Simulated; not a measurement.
Task: Monolayer NiSb₂ (planar pentagonal (Cairo)-type, P4/mbm in the vacuum cell, 6 atoms) is relaxed with the unnamed program at the r²SCAN+D4 level (PAW). What in-plane lattice constant results?

Result: a = 6.401 Å.

Electronic character: metallic. Work function: 5.05 eV. Gap with spin–orbit coupling: none. Bader charges: Ni -0.15, Sb +0.08 e.

The layer was typed in or built on a layer type; whether it exists free-standing was not checked. It is flat by the symmetry kept. Symmetry was held in the r²SCAN+D4 relaxation; its stability against distortions is not shown here. No spin polarisation was allowed. Scalar-relativistic: spin–orbit coupling is off unless named, which matters more the heavier the elements.

Potentials: the later of the program's two PAW sets.
